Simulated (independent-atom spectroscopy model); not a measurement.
Simulated primary fluorescence of a thick homogeneous sample (Sherman equation, xraylib cascade cross sections); no secondary enhancement or detector response. Only a fixed set of main lines is modelled (Kα, Kβ; from Sc Lℓ, Lη, Lα, Lβ1-4,6,15, Lγ1-3; from Gd Mα and Mβ, which are rough), and Siegbahn partners within 80 eV are merged at their weighted mean. Lines under 1 keV or 0.3 % are left out. Conditions: 12 keV photons, incidence 45°, take-off 45° from the surface.

Question: Every element of the compound shows at least one peak. Which elements are present, and in what ratio?

```csv
energy (keV),relative intensity
3.604,1.3
3.768,2.7
3.844,0.75
3.915,0.42
4.029,1.8
4.101,0.98
4.302,0.38
7.472,100.0
8.265,15.9
```

Answer: Ni₆SbTe₂. Assignments: 3.604 Sb Lα1,2, 3.768 Te Lα1,2, 3.844 Sb Lβ1, 3.915 Sb Lβ3,4, 4.029 Te Lβ1, 4.101 Te Lβ3,4, 4.302 Te Lβ2,15, 7.472 Ni Kα1,2, 8.265 Ni Kβ1,3. In a thick sample the intensity ratios also depend on absorption in the matrix, so the composition follows only by matching a full calculation.
